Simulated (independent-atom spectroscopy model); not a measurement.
**X-ray reflectivity of CdTe / GaN / CeO₂ / SrTiO₃**

Simulated: specular X-ray reflectivity by Parratt recursion with Névot-Croce roughness and Henke factors; no beam divergence or background; θ is the grazing angle of incidence, not 2θ. Photon energy 6930.3 eV; layers from the top.

```csv
layer,density (g/cm³),thickness (nm),roughness of its top (nm)
CdTe,5.39,9.68,0.58
GaN,6.11,1.95,0.11
CeO₂,6.41,24.6,0.43
SrTiO₃,5.12,substrate,0.21
```

(θ (°), log₁₀ R): (0.080, -0.03), (0.110, -0.04), (0.140, -0.05), (0.170, -0.07), (0.200, -0.09), (0.230, -0.11), (0.260, -0.13), (0.290, -0.17), (0.320, -0.22), (0.350, -0.32), (0.380, -0.55), (0.410, -1.05), (0.440, -1.48), (0.470, -1.78), (0.500, -1.70), (0.530, -1.61), (0.560, -1.70), (0.590, -1.75), (0.620, -1.75), (0.650, -1.85), (0.680, -2.07), (0.710, -2.28), (0.740, -2.39), (0.770, -2.58), (0.800, -3.01), (0.830, -3.39), (0.860, -3.16), (0.890, -3.07), (0.920, -3.13), (0.950, -3.03), (0.980, -2.84), (1.010, -2.79), (1.040, -2.88), (1.070, -3.02), (1.100, -3.07), (1.130, -3.07), (1.160, -3.19), (1.190, -3.49), (1.220, -3.90), (1.250, -4.03), (1.280, -4.06), (1.310, -4.41), (1.340, -4.61), (1.370, -4.05), (1.400, -3.81), (1.430, -3.81), (1.460, -3.92), (1.490, -3.91), (1.520, -3.78), (1.550, -3.75)

The reflectivity stays below one half from 0.35° on. Away from its ends the grid shows 5 minima deeper than 0.02 in log₁₀ R, and log₁₀ R is -3.8 at 1.55°.
